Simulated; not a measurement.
Here is the system:

TiS2:
```cif
data_S2Ti
_chemical_formula_sum 'Ti1 S2'
_space_group_name_H-M_alt 'P-3m1'
_space_group_IT_number 164
_space_group_name_Hall '-P 3 2"'
_cell_length_a 3.41604
_cell_length_b 3.41604
_cell_length_c 6.58287
_cell_angle_alpha 90.000
_cell_angle_beta 90.000
_cell_angle_gamma 120.000
loop_
_atom_site_label
_atom_site_type_symbol
_atom_site_symmetry_multiplicity
_atom_site_Wyckoff_symbol
_atom_site_fract_x
_atom_site_fract_y
_atom_site_fract_z
_atom_site_occupancy
Ti1 Ti 1 a 0.00000 0.00000 0.00000 1
S1 S 2 d 0.33333 0.66667 0.21547 1
```

This is the PBE-relaxed structure.

**Question.** All from PBE (plane waves, PAW), unless another level is named. Estimate the electronic character.

**Answer.** metallic (no gap).

**Question.** Give the formation energy from the elements (no fitted shifts).

**Answer.** -1.30 eV/atom.

**Question.** Predict the density of states at the Fermi level.

**Answer.** 0.04 states/eV per atom (mean over ±0.08 eV).

The PBE relaxation kept the symmetry of its start. The run is not spin-polarised. The volume lies over 15 % above that of the usual cell of this phase: another minimum, or an error of the functional. A crystal of weakly bound layers computed without a dispersion correction: the cell and the soft elastic constants depend strongly on that. A small band overlap can be real or an error of a semilocal functional. The references are the lowest solids computed at this level, not always the standard phases.

Potentials: the later of the program's two PAW sets.
